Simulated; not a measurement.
An unnamed-code run. Input:

Unnamed-code input:
```yaml
crystal:
  lattice:
    - [0.0, 3.427048315, 3.427048315]
    - [3.427048315, 0.0, 3.427048315]
    - [3.427048315, 3.427048315, 0.0]
  atoms:
    - { symbol: Mg, position: [0.0, 0.0, 0.0] }
    - { symbol: Mg, position: [0.25, 0.25, 0.25] }
kpoints:
  mp_grid: { grid: [10, 10, 10] }
  band_path:
    path:
      - [[0.0, 0.0, 0.0], [0.5, 0.0, 0.5], [0.625, 0.25, 0.625]]  # Γ-X-U
      - [[0.375, 0.375, 0.75], [0.0, 0.0, 0.0], [0.5, 0.5, 0.5], [0.5, 0.25, 0.75], [0.5, 0.0, 0.5]]  # K-Γ-L-W-X
    npoints: 18
basis: { xc_grid: 2 }
hamiltonian:
  xc: pbe
  pseudopotentials: { paw: { folder: ./paw }, kind: paw }
scf:
  n_extra_bands: 8
  convergence: { dr2_threshold: 0.0000000001 }
  occupations: { method: gaussian, width: 0.1 }
checkpoint: { write: metal.run }
output:
  forces: true
  stress: true
  eigenvalues: true
  cutoff_correction: 700 eV
  dos:
    e_range: [-15.0, 12.0]
    de: 0.05
    nscf_kmesh: { grid: [16, 16, 16] }
    projected: { site_lists: { cell: [Mg] } }
```

Output (shortened):

```
Pseudopotentials: kind: paw
Pseudopotential: Mg, paw, valence charge 10
Functional definition: PBE
Crystal: 2 atoms, lattice volume = 80.499 Å³
Basis set: ecut = 420 eV, 1591 PW (Γ), exchange–correlation on 72×72×72 points (8 copies of the dense FFT grid, shifted against one another)
Bands: 18, of which v1, the nominal top of the filled ones, is band 10 counted from 1 (9 counted from 0)
Symmetry: 48 space group operations
Space group: Fd-3m (ITA 227), of the structure as read, at distance tolerance 4.3e-5 Å
k-points: 47 of 1000
Initial density: superposition of atomic densities (chi_scale 0.1, normalization cell)
Initial wavefunctions: pseudopotential atomic-orbital guess
Eigensolver: davidson
Functional: x = pbe(κ = 0.804, μ = 0.2195149727645171), c = pbe(β = 0.06672455060314922)
SCF iter   1: F=—  HF=-3846.061153 eV  |F-HF|=—  |Δ(HF+E_count)|=         —  Δρ=6.31e-3  dr2=5.43e-2  ethr=3.10e-3  ⟨swp⟩=5.7  Hψ=4335  notcnv=0  defer=22
all-band conjugate gradients solve this SCF's bands
preconditioner: auto → LDOS
SCF iter   2: F=—  HF=-3846.060997 eV  |F-HF|=—  |Δ(HF+E_count)|=   1.56e-4  Δρ=1.50e-3  dr2=1.99e-3  ethr=2.72e-4  ⟨swp⟩=2.0  Hψ=1515  notcnv=0  defer=111
SCF iter   3: F=—  HF=-3846.062654 eV  |F-HF|=—  |Δ(HF+E_count)|=   1.66e-3  Δρ=5.19e-4  dr2=3.04e-4  ethr=9.96e-6  ⟨swp⟩=3.0  Hψ=1201  notcnv=0  defer=111
SCF iter   4: F=—  HF=-3846.062625 eV  |F-HF|=—  |Δ(HF+E_count)|=   2.93e-5  Δρ=2.24e-4  dr2=3.78e-5  ethr=1.52e-6  ⟨swp⟩=2.0  Hψ=1194  notcnv=0  defer=111
SCF iter   5: F=—  HF=-3846.062619 eV  |F-HF|=—  |Δ(HF+E_count)|=   5.50e-6  Δρ=4.59e-5  dr2=2.36e-6  ethr=1.89e-7  ⟨swp⟩=2.0  Hψ=1193  notcnv=0  defer=111
SCF iter   6: F=—  HF=-3846.062621 eV  |F-HF|=—  |Δ(HF+E_count)|=   1.96e-6  Δρ=3.25e-6  dr2=6.51e-9  ethr=1.18e-8  ⟨swp⟩=2.0  Hψ=818  notcnv=0  defer=111
SCF iter   7: F=-3846.062621 eV  HF=-3846.062621 eV  |F-HF|=2.31e-10  |Δ(HF+E_count)|=   2.69e-8  Δρ=3.41e-7  dr2=7.11e-11  ethr=1.00e-12  ⟨swp⟩=8.8  Hψ=3965  notcnv=0
SCF 1 converged in 7 iterations: F = -3846.062621 eV  dr2 = 7.11e-11
NSCF: frozen V_eff on 110 k-points
NSCF: frozen V_eff on 145 k-points
SCF converged after 7 iterations
Free energy (F): -3846.062621 eV
Harris-Foulkes:  -3846.062621 eV  (|F-HF|=2.31e-10)
Internal energy: -3846.054620 eV  (E = F + TS)
E sigma→0 (E₀):  -3846.058621 eV
Entropy (-TS):   -0.008001 eV (-4.001 meV/atom)
Estimated correction to a cutoff of 700 eV: -0.000806 eV
Fermi energy:    1.808896 eV
--- Per-component energies (eV) ---
  E_band       = -795.592375
  E_kinetic    = 135.390298
  E_local      = -4009.605527  (includes V_loc(G=0)·N_el)
  E_nonlocal   = 393.140424
  E_hartree    = 1420.018877
  E_xc         = -49.180389
  E_vxc        = -63.352917  (∫ρ·V_xc dr)
  E_paw        = -604.115499  (= ΣΔE_a)
  E_vpaw       = -91.202242  (= ΣTr[D̂ρ^β])
  E_aug_tail   = -0.000316  (compensation charges beyond the density's cutoff)
  E_ewald      = -1131.702488
  E_smearing   = -0.008001  (= −TS)
  E_closure    =  0.000000  (closes the sum)
  Σ components = -3846.062621   (vs F -3846.062621, Δ=0.00e0)
  [band-id]    e_kinetic+e_local+e_nonlocal+2·e_hartree+e_vxc+e_vpaw+e_augmentation_tail = -795.592526   (vs E_band -795.592375, Δ=-1.51e-4)
--- Forces (eV/Å), atoms counted from 1 ---
  atom   1  Mg     0.00000000     0.00000000     0.00000000
  atom   2  Mg     0.00000000     0.00000000     0.00000000
  max |Σ_I F_I| component: 4.63e-17 eV/Å
--- Stress (GPa, compression-positive) ---
        0.000083       0.000000       0.000000
        0.000000       0.000083       0.000000
        0.000000       0.000000       0.000083
  P = ⅓ Tr σ = 0.0001 GPa (0.001 kbar)
  The stress holds the Pulay correction. Without it, at fixed plane waves, as pw.x and ABINIT print it: P = -0.0036 GPa
  The stress includes an estimate of the error left by incomplete SCF convergence (largest component 0.0000 GPa).
--- Band table (eV; the first three rows and the last of 47) ---
  k-point 0: bands = ["-74.5777", "-74.5723", "-41.3437", "-41.3437", "-41.3437", "-41.3240", "-41.3240", "-41.3240", "-3.1432", "4.9878", "4.9878", "4.9878", "6.0546", "6.0546", "6.0546", "7.5495", "8.5610", "8.9271"]
  k-point 1: bands = ["-74.5776", "-74.5724", "-41.3439", "-41.3439", "-41.3436", "-41.3242", "-41.3239", "-41.3239", "-3.0529", "4.1015", "4.8021", "4.8021", "6.1936", "6.3134", "6.3134", "8.0341", "8.5607", "8.5607"]
  k-point 2: bands = ["-74.5773", "-74.5727", "-41.3443", "-41.3443", "-41.3432", "-41.3246", "-41.3234", "-41.3234", "-2.7847", "2.7739", "4.5116", "4.5116", "6.0155", "6.6318", "6.6318", "8.3085", "8.3085", "8.8531"]
  k-point 46: bands = ["-74.5750", "-74.5750", "-41.3471", "-41.3471", "-41.3340", "-41.3340", "-41.3208", "-41.3208", "-0.0672", "-0.0672", "1.8187", "1.8187", "6.3391", "6.3391", "8.1738", "8.1738", "11.6008", "11.6008"]
  band table: 18 of 18 bands, residual norms ≤ 1.0e-3 eV
```

Cost: around 22 core-seconds (rough) on shared cores.

The start of the workflow was typed in or built on a structure type; neither database checked (COD, Materials Project) lists it. It is not the phase usual at ambient conditions (space group No. 194). Symmetry was held in the PBE relaxation; whether a distortion lowers the energy is not shown.

Potentials: the earlier of the program's two PAW sets.

The unnamed code is a plane-wave DFT program.
